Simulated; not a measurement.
An unnamed-code run. Input:

Unnamed-code input:
```yaml
crystal:
  lattice:
    - [1.936422963, -5.130138636, 0.0]
    - [1.936422963, 5.130138636, 0.0]
    - [0.0, 0.0, 10.2956023883]
  atoms:
    - { symbol: Ta, position: [0.196775507, 0.803224493, 0.75] }
    - { symbol: Ta, position: [0.803224493, 0.196775507, 0.25] }
    - { symbol: Ta, position: [0.8666595269, 0.1333404731, 0.9400415008] }
    - { symbol: Ta, position: [0.1333404731, 0.8666595269, 0.0599584992] }
    - { symbol: Ta, position: [0.1333404731, 0.8666595269, 0.4400415008] }
    - { symbol: Ta, position: [0.8666595269, 0.1333404731, 0.5599584992] }
    - { symbol: N, position: [0.0469829652, 0.9530170348, 0.8812373053] }
    - { symbol: N, position: [0.9530170348, 0.0469829652, 0.1187626947] }
    - { symbol: N, position: [0.9530170348, 0.0469829652, 0.3812373053] }
    - { symbol: N, position: [0.0469829652, 0.9530170348, 0.6187626947] }
    - { symbol: N, position: [0.6920590809, 0.3079409191, 0.0740712472] }
    - { symbol: N, position: [0.3079409191, 0.6920590809, 0.9259287528] }
    - { symbol: N, position: [0.3079409191, 0.6920590809, 0.5740712472] }
    - { symbol: N, position: [0.6920590809, 0.3079409191, 0.4259287528] }
    - { symbol: N, position: [0.2369925936, 0.7630074064, 0.25] }
    - { symbol: N, position: [0.7630074064, 0.2369925936, 0.75] }
kpoints:
  mp_grid: { grid: [8, 8, 3] }
hamiltonian:
  xc: r2scan
  pseudopotentials: { kind: paw }
scf:
  occupations: { method: gaussian, width: 0.01 }
relax:
  f_tol: 0.01
  max_steps: 60
  cell: { stress_tol: 0.015 }
output: { eigenvalues: true }
```

Output (shortened):

```
Relaxation: its limit of steps is 60 (relax.max_steps)
Pseudopotentials: kind: paw
Pseudopotential: Ta, paw, valence charge 13
Pseudopotential: N, paw, valence charge 5
Functional definition: r2SCAN
Crystal: 16 atoms, lattice volume = 204.555 Å³
Basis set: ecut = 500 eV, 5125 PW (Γ), exchange–correlation on 160×160×320 points (64 copies of the dense FFT grid, shifted against one another)
Bands: 80, of which v1, the nominal top of the filled ones, is band 64 counted from 1 (63 counted from 0)
Symmetry: 8 space group operations
Space group: Cmcm (ITA 63), of the structure as read, at distance tolerance 5.9e-5 Å
k-points: 42 of 192
PAW frozen core: Ta, regenerated for the run's functional
PAW frozen core: N, regenerated for the run's functional
Initial wavefunctions: pseudopotential atomic-orbital guess
Eigensolver: davidson
Functional: x = r2scan, c = r2scan; τ floored in thin density (d = 2e-4 eV/Å³)
all-band conjugate gradients solve this SCF's bands
SCF 1 converged in 8 iterations: F = -63534.411906 eV  dr2 = 8.12e-8
relax step   1: F+E_penalty+E_count = -63534.41190644 eV  Δ(F+E_penalty+E_count) = +0.000e0 eV  max|allowed force component| = 4.046e-3 eV/Å  Δτ_max = 0.0000 Å  P = +0.002 GPa  Ω = 204.555 Å³  (8 SCF iters, dr2 threshold 1.00e-7 eV, accepted)
Crystal: 16 atoms, lattice volume = 204.555 Å³
Initial density: handed on by an earlier stage of this run
Initial wavefunctions: pseudopotential atomic-orbital guess (no wavefunctions were taken with the density)
SCF 2 converged in 7 iterations: F = -63534.411906 eV  dr2 = 1.21e-12
relax step   2: F+E_penalty+E_count = -63534.41190646 eV  Δ(F+E_penalty+E_count) = -2.929e-8 eV  max|allowed force component| = 4.121e-3 eV/Å  Δτ_max = 0.0000 Å  P = +0.001 GPa  Ω = 204.555 Å³  stress off target by 1.26e-2 GPa  SCF on the basis re-selected at …
SCF converged after 7 iterations
Free energy (F): -63534.411906 eV
Harris-Foulkes:  -63534.411906 eV  (|F-HF|=7.28e-12)
Internal energy: -63534.411906 eV  (E = F + TS)
E sigma→0 (E₀):  -63534.411906 eV
Fermi energy:    12.477984 eV
--- Per-component energies (eV) ---
  E_band       = -1115.723661
  E_kinetic    = 3505.209479
  E_local      = -7474.366223  (includes V_loc(G=0)·N_el)
  E_nonlocal   = 538.286219
  E_hartree    = 2647.454760
  E_xc         = -1824.040555
  E_vxc        = -2176.294124  (∫ρ·V_xc dr)
  E_paw        = -51825.849714  (= ΣΔE_a)
  E_vpaw       = -918.035365  (= ΣTr[D̂ρ^β])
  E_aug_tail   = 0.000642  (compensation charges beyond the density's cutoff)
  E_vtau       = 114.566166  (kinetic-family band-sum trace: ∫τ·v_τ [+ j·A + Jᵃ·Aᵃ] dr)
  E_ewald      = -9096.273188
  E_core_change = -4.833327  (= ΣΔE_core)
  E_smearing   =  0.000000  (= −TS)
  E_closure    =  0.000000  (closes the sum)
  Σ components = -63534.411906   (vs F -63534.411906, Δ=0.00e0)
--- Forces (eV/Å), atoms counted from 1 ---
  atom   1  Ta     0.00000000     0.00148418     0.00000000
  atom   2  Ta     0.00000000    -0.00148418     0.00000000
  atom   3  Ta     0.00000000     0.00267689    -0.00223006
  atom   4  Ta     0.00000000    -0.00267689     0.00223006
  atom   5  Ta     0.00000000    -0.00267689    -0.00223006
  atom   6  Ta     0.00000000     0.00267689     0.00223006
  atom   7  N      0.00000000     0.00111117    -0.00039706
  atom   8  N      0.00000000    -0.00111117     0.00039706
  atom   9  N      0.00000000    -0.00111117    -0.00039706
  atom  10  N      0.00000000     0.00111117     0.00039706
  atom  11  N      0.00000000    -0.00153008    -0.00264619
  atom  12  N      0.00000000     0.00153008     0.00264619
  atom  13  N      0.00000000     0.00153008    -0.00264619
  atom  14  N      0.00000000    -0.00153008     0.00264619
  atom  15  N      0.00000000     0.00412097     0.00000000
  atom  16  N      0.00000000    -0.00412097     0.00000000
  max |Σ_I F_I| component: 2.43e-17 eV/Å
--- Stress (GPa, compression-positive) ---
       -0.012601       0.000000       0.000000
        0.000000       0.007191       0.000000
        0.000000       0.000000       0.009608
  P = ⅓ Tr σ = 0.0014 GPa (0.014 kbar)
  The stress holds the Pulay correction. Without it, at fixed plane waves, as pw.x and ABINIT print it: P = -0.0603 GPa
  The stress includes an estimate of the error left by incomplete SCF convergence (largest component 0.0000 GPa).
--- Band table (eV; the first three rows and the last of 42) ---
  k-point 0: bands = ["-58.2993", "-58.2986", "-58.1089", "-58.1085", "-58.0838", "-58.0835", "-24.3339", "-24.3072", "-24.2798", "-24.1576", "-24.1572", "-24.1561", "-24.1465", "-24.1094", "-23.9893", "-23.9590", "-23.9478", "-23.9436", "-23.9386", …
  k-point 1: bands = ["-58.2991", "-58.2988", "-58.1088", "-58.1086", "-58.0837", "-58.0836", "-24.3263", "-24.3133", "-24.2651", "-24.2184", "-24.1547", "-24.1493", "-24.1182", "-24.1087", "-23.9649", "-23.9546", "-23.9514", "-23.9448", "-23.9400", …
  k-point 2: bands = ["-58.2991", "-58.2985", "-58.1083", "-58.1079", "-58.0842", "-58.0839", "-24.3327", "-24.3111", "-24.2706", "-24.1750", "-24.1662", "-24.1576", "-24.1571", "-24.1104", "-23.9958", "-23.9686", "-23.9594", "-23.9466", "-23.9360", …
  k-point 41: bands = ["-58.2990", "-58.2988", "-58.1006", "-58.1005", "-58.0920", "-58.0918", "-24.3365", "-24.3037", "-24.1888", "-24.1819", "-24.1584", "-24.1508", "-24.1444", "-24.1173", "-24.0278", "-24.0038", "-23.9797", "-23.9672", "-23.8905", …
  band table: 80 of 80 bands, residual norms ≤ 1.0e-3 eV
--- Relaxed structure (1 steps of the walk, 1 accepted, 1 SCFs on fresh bases) ---
  F+E_penalty+E_count = -63534.41190646 eV   max|allowed force component| = 4.121e-3 eV/Å   (the final SCF, on the basis selected at the relaxed cell)
to start a new deck from the relaxed geometry:
  cell:  # Å, volume = 204.5555 Å³
    - [1.936422963, -5.130138636, 0.0]
    - [1.936422963, 5.130138636, 0.0]
    - [0.0, 0.0, 10.2956023883]
  atoms:
    - { symbol: Ta, position: [0.19677550700000002, 0.8032244929999999, 0.75] }
    - { symbol: Ta, position: [0.8032244929999999, 0.19677550700000002, 0.25] }
    - { symbol: Ta, position: [0.8666595268999999, 0.13334047309999997, 0.9400415007999999] }
    - { symbol: Ta, position: [0.13334047309999997, 0.8666595268999999, 0.059958499199999994] }
    - { symbol: Ta, position: [0.13334047309999997, 0.8666595268999999, 0.4400415008] }
    - { symbol: Ta, position: [0.8666595268999999, 0.13334047309999997, 0.5599584992] }
    - { symbol: N, position: [0.04698296520000006, 0.9530170347999998, 0.8812373053000001] }
    - { symbol: N, position: [0.9530170347999998, 0.04698296520000006, 0.11876269469999999] }
    - { symbol: N, position: [0.9530170347999998, 0.04698296520000006, 0.3812373053] }
    - { symbol: N, position: [0.04698296520000006, 0.9530170347999998, 0.6187626947] }
    - { symbol: N, position: [0.6920590809, 0.30794091909999993, 0.0740712472] }
    - { symbol: N, position: [0.30794091909999993, 0.6920590809, 0.9259287528] }
    - { symbol: N, position: [0.30794091909999993, 0.6920590809, 0.5740712472] }
    - { symbol: N, position: [0.6920590809, 0.30794091909999993, 0.4259287527999999] }
    - { symbol: N, position: [0.23699259359999997, 0.7630074063999999, 0.25] }
    - { symbol: N, position: [0.7630074063999999, 0.23699259359999997, 0.75] }
```

Cost: very roughly 2.8 core-minutes on shared cores.

The workflow started from a Materials Project entry (that database holds measured and hypothetical structures alike); the Crystallography Open Database files this formula in space group No. 63, but the cells were not matched. Its standing as an ambient phase is unchecked. The r²SCAN relaxation kept the symmetry of its start; whether a distortion lowers the energy is not shown. No spin polarisation was allowed. Scalar-relativistic: spin–orbit coupling is off unless named, which matters more the heavier the elements.

Potentials: the later of the program's two PAW sets.

The unnamed code is a plane-wave DFT program.
